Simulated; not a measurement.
**Electric field gradients in Li₂Pt**

Method: DFT PBEsol, scalar-relativistic, plane waves, PAW. Cutoff 420 eV, 12×12×16 k-points (Γ-centred), Fermi-Dirac smearing of 0.15 eV. No spin polarisation.

Relaxed structure:
```yaml
crystal:
  lattice:
    - [4.16482, 0.00000, 0.00000]
    - [-2.08241, 3.60684, 0.00000]
    - [0.00000, 0.00000, 2.63578]
  atoms:
    - { symbol: Li, position: [0.33333, 0.66667, 0.50000] }
    - { symbol: Li, position: [0.66667, 0.33333, 0.50000] }
    - { symbol: Pt, position: [0.00000, 0.00000, 0.00000] }
```

In a metal these results depend on the k mesh and the smearing. Spin–orbit coupling is left out, which matters for gradients at heavy nuclei.

Problem. Give V_zz (10²¹ V/m²) and the asymmetry η at each distinct site.

Solution.
| atom | V_zz | η |
| --- | --- | --- |
| Li (atom 1) | 0.050 | 0.00 |
| Pt (atom 3) | -21.38 | 0.00 |

Cost: 1 run of about 0.12 core-minutes, on Arm Neoverse V1 (shared hosts).